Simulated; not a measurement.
With PBE in a plane-wave PAW code, Te2Ru in the orthorhombic phase (Pnnm; Ru on 2a, Te on 4g) relaxes to a = 5.347 Å, b = 6.467 Å, c = 4.068 Å. Ru has 6 nearest neighbours from 2.65 Å (octahedral). Its formation energy from the elements is -313 meV/atom, with no fitted shifts.

The Kohn–Sham gap is 0.28 eV (indirect). The hole mass is 0.32, 0.32, 0.81 mₑ (principal values).

The bulk modulus is 107 GPa.

The workflow started from an entry of the Crystallography Open Database (COD), which files this formula under 2 space groups. Its standing as an ambient phase is unchecked. The PBE relaxation kept the symmetry of its start; its stability against distortions is not shown here. No spin polarisation was allowed. The references are the lowest solids computed at this level, not always the standard phases. Scalar-relativistic: spin–orbit coupling is off unless named, which matters more the heavier the elements.

Potentials: the later of the program's two PAW sets.
